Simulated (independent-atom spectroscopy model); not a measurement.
# X-ray reflectivity of NiO / LiF / InP

Model calculation of the specular X-ray reflectivity by Parratt recursion with Névot-Croce roughness and Henke factors; no beam divergence or background; θ is the grazing angle of incidence, not 2θ. Photon energy 17479.3 eV; layers from the top.

| layer | density (g/cm³) | thickness (nm) | roughness of its top (nm) |
| --- | --- | --- | --- |
| NiO | 6.43 | 4.74 | 0.35 |
| LiF | 2.46 | 4.91 | 0.75 |
| InP | 4.81 | substrate | 0.18 |

| θ (°) | log₁₀ R |
| --- | --- |
| 0.1 | -0.02 |
| 0.15 | -0.97 |
| 0.2 | -0.85 |
| 0.25 | -1.16 |
| 0.3 | -1.71 |
| 0.35 | -2.49 |
| 0.4 | -2.91 |
| 0.45 | -3.05 |
| 0.5 | -3.59 |
| 0.55 | -3.66 |
| 0.6 | -3.30 |
| 0.65 | -3.32 |
| 0.7 | -3.69 |
| 0.75 | -4.37 |
| 0.8 | -4.29 |
| 0.85 | -4.16 |
| 0.9 | -4.49 |
| 0.95 | -5.22 |
| 1 | -4.78 |
| 1.05 | -4.57 |
| 1.1 | -4.81 |
| 1.15 | -5.61 |
| 1.2 | -5.52 |
| 1.25 | -5.13 |
| 1.3 | -5.28 |
| 1.35 | -6.06 |
| 1.4 | -6.24 |
| 1.45 | -5.62 |
| 1.5 | -5.67 |
| 1.55 | -6.32 |
| 1.6 | -7.20 |
| 1.65 | -6.14 |
| 1.7 | -6.08 |
| 1.75 | -6.57 |
| 1.8 | -8.16 |
| 1.85 | -6.65 |
| 1.9 | -6.48 |
| 1.95 | -6.82 |
| 2 | -7.82 |
| 2.05 | -7.15 |
| 2.1 | -6.89 |
| 2.15 | -7.10 |
| 2.2 | -7.72 |
| 2.25 | -7.56 |
| 2.3 | -7.28 |
| 2.35 | -7.39 |
| 2.4 | -7.80 |
| 2.45 | -7.88 |
| 2.5 | -7.66 |
| 2.55 | -7.70 |

The reflectivity stays below one half from 0.15° on. Away from its ends the grid shows 10 minima deeper than 0.02 in log₁₀ R, and log₁₀ R is -7.7 at 2.55°.
